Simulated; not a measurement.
SiSe2 (SiS2 type, space group Ibam)

```yaml
crystal:
  lattice:
    - [-3.30744, 5.63456, 2.96628]
    - [3.30744, -5.63456, 2.96628]
    - [3.30744, 5.63456, -2.96628]
  atoms:
    - { symbol: Se, position: [0.39015, 0.31084, 0.70100] }
    - { symbol: Se, position: [0.89015, 0.18916, 0.07931] }
    - { symbol: Se, position: [0.10985, 0.81084, 0.92069] }
    - { symbol: Se, position: [0.60985, 0.68916, 0.29900] }
    - { symbol: Si, position: [0.25000, 0.25000, 0.00000] }
    - { symbol: Si, position: [0.75000, 0.75000, 0.00000] }
```

In each cell atom 4 (Se, nearest neighbour Si at 2.302 Å; its periodic images, 5.9 Å or more away, move with it) moves by s·(0.707, 0.707, 0.000) (along Cartesian [110]), the rest being held.

Level of theory: PBE (plane waves to 420 eV, PAW, scalar-relativistic). k mesh 6×6×6 (Γ-centred), Fermi-Dirac smearing 0.05 eV. Energies are smeared free energies. SiSe2 was relaxed with its symmetry unable to fall. The structure is built of chains, which PBE without a dispersion correction leaves too far apart, so the cell is larger than that of the measured phase. The zero of ΔE is the undisplaced structure.

```tsv
s (Å)	ΔE (meV/cell)
-0.460	2277
-0.368	1361
-0.276	713
-0.184	294
-0.092	68
0.000	0
0.092	58
0.184	214
0.276	442
0.368	723
0.460	1037
```

Task: What force constant k = d²E/ds² at s = 0 does the table give?

Result: 15 eV/Å². It is the second difference of the nearest points, corrected with the next pair.

Task: With k = 14.86 eV/Å² from the forces, is the well harmonic out to s = 0.460 Å?

Result: ½ks² = 1572 meV/cell against the computed 1037 meV/cell, so the well is softer than harmonic there.

(For displaced atoms, the force is minus the slope of the energy, and its curvature is a force constant, which sets phonon frequencies.)
